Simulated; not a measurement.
Infrared lines of transverse zone-centre modes from the unnamed program at the PBEsol level (PAW):

ω (cm⁻¹): 226 (vw), 482 (w), 602 (m), 633 (vw), 906 (w), 946 (w), 1012 (vs), 1023 (m)

Q: Which compound is it?
A. SiCO4, I-4 (Si on 2a, C on 2c, O on 8g)
B. Cr2C, P4/nmm (Cr on 2a, Cr on 2c, C on 2c)
C. AlV2C, P6_3/mmc (Al on 2c, V on 4f, C on 2a)
D. C, I4_1/amd (C on 8e)

A: A, SiCO4, I-4 (Si on 2a, C on 2c, O on 8g)

The start of the workflow was typed in or built on a structure type; neither database checked (COD, Materials Project) lists it. Its standing as an ambient phase is unchecked. The PBEsol relaxation kept the symmetry of its start; of distortions, only those at the zone centre were tested.

Potentials: the earlier of the program's two PAW sets. The files were generated under PBE; for other functionals the program regenerates the frozen cores, and for LDA and PBEsol the local potential too.
